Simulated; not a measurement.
Mn (bcc (W type), space group No. 229) at seven volumes, the unnamed program at the LDA level (PAW), scaled uniformly. One row is withheld.

```tsv
V (Å³/atom)	P (GPa)
9.199	38.16
9.502	23.35
9.806	10.74
10.109	0.00
10.412	-9.14
10.715	?
11.019	-23.50
```

**Question.** Fit the shown pressures and predict the withheld one.

**Answer.** P = (3/2)B₀(x^(7/2) − x^(5/2))[1 + (3/4)(B′ − 4)(x − 1)] with x = (V₀/V)^(2/3). Least squares on the six rows gives V₀ = 10.109 Å³/atom, B₀ = 329 GPa, B′ = 4.36. At V = 10.715, x = 0.9619 and P = -16.87 GPa. The run itself gave -16.90 GPa.

Space group Im-3m (bcc (W type)). This is a known high-temperature phase of the composition, computed here at zero pressure and temperature. The cell was relaxed with LDA under the symmetry of its start; whether a distortion lowers the energy is not shown. The workflow began spin-polarised and lost its moments. The cell computed holds one magnetic atom, so no antiferromagnetic order was within reach. The volume moved by -31 % from the start of the relaxation. The volume fell by over 15 % from the filed cell, which may lack light atoms or belong to other conditions.

Potentials: the later of the program's two PAW sets.
